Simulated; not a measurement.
Nb2AlB2:
```xyz
5
Lattice="1.5753 -5.8359 0.0000 1.5753 5.8359 0.0000 0.0000 0.0000 3.3178" Properties=species:S:1:pos:R:3 pbc="T T T"
Al     0.0000     0.0000     0.0000
Nb     1.5753     1.6608     1.6589
Nb     1.5753    -1.6608     1.6589
B      1.5753     3.3735     0.0000
B      1.5753    -3.3735     0.0000
```

Relaxed with PBE. Special points in fractions of this cell's reciprocal vectors: Γ (0.000, 0.000, 0.000); Y (-0.500, 0.500, 0.000); C0 (-0.268, 0.732, 0.000); Σ0 (0.268, 0.268, 0.000); Z (0.000, 0.000, 0.500); A0 (0.268, 0.268, 0.500); E0 (-0.268, 0.732, 0.500); T (-0.500, 0.500, 0.500); S (0.000, 0.500, 0.000); R (0.000, 0.500, 0.500).

**Question.** List the band energies nearest the Fermi level at these points for DFT-PBE with PAW potentials.

**Answer.** In eV from the Fermi level; about four levels below and three above (degenerate sets whole), none deeper than 8.9 eV; points with the same levels are listed once.

| k | below | above |
|---|---|---|
| Γ | -3.44 -2.87 -2.85 -2.44 | 1.29 1.49 1.50 |
| Y | -3.56 -3.50 -3.05 -2.38 | 0.01 0.82 1.37 |
| C0 | -3.17 -3.08 -2.81 -2.26 | 0.62 1.21 1.34 |
| Z | -2.12 -0.65 -0.62 -0.56 | 0.40 2.02 2.30 |
| A0 | -4.35 -3.90 -3.24 -2.49 | 0.25 0.83 1.10 |
| T | -2.75 -0.26 -0.22 -0.16 | 2.09 3.07 3.27 |
| S | -3.16 -3.11 -2.92 -2.27 | 0.63 1.14 1.44 |
| R | -4.18 -4.06 -3.14 -2.48 | 0.17 0.83 1.16 |

Space group Cmmm. The start of the workflow was typed in or built on a structure type; neither database checked (COD, Materials Project) lists it. Whether it is the stable phase at ambient conditions was not checked. Symmetry was held in the PBE relaxation; whether a distortion lowers the energy is not shown. No spin polarisation was allowed. Scalar-relativistic: spin–orbit coupling is off unless named, which matters more the heavier the elements.

Potentials: the earlier of the program's two PAW sets.
